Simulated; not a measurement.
Task: Each is relaxed and computed with plane-wave PAW PBEsol. Which alone has a direct gap?
A. Sr3P4, Fdd2 (Sr on 16b, Sr on 8a, P on 16b, P on 16b)
B. RbHoSe2, R-3m (Se on 6c, Ho on 3b, Rb on 3a)
C. SrCeN2, R-3m (N on 6c, Ce on 3b, Sr on 3a)
D. Ba2SrWO6, C2/m (Pearson symbol mS20)

Result: C, SrCeN2, R-3m (N on 6c, Ce on 3b, Sr on 3a). SrCeN2: gap 1.02 eV (direct); RbHoSe2: gap 0.23 eV (indirect); Ba2SrWO6: gap 2.84 eV (indirect); Sr3P4: gap 0.80 eV (indirect). Caveat: open 4f shells can settle in a state that is not the lowest. Spin orders computed, not proven ground states: RbHoSe2, R-3m (Se on 6c, Ho on 3b, Rb on 3a) ferromagnetic. Standing as an ambient phase not checked: SrCeN2, R-3m (N on 6c, Ce on 3b, Sr on 3a); RbHoSe2, R-3m (Se on 6c, Ho on 3b, Rb on 3a); Ba2SrWO6, C2/m (Pearson symbol mS20); Sr3P4, Fdd2 (Sr on 16b, Sr on 8a, P on 16b, P on 16b). Began spin-polarised and lost the moments: SrCeN2, R-3m (N on 6c, Ce on 3b, Sr on 3a). All cells were relaxed under the symmetry of their starts (and spin orders); stability against distortions was not tested throughout. Rows with no word on spin ran without spin polarisation. No Hubbard U is applied. Scalar-relativistic: spin–orbit coupling is off unless named, which matters more the heavier the elements.

Potentials: the later of the program's two PAW sets.
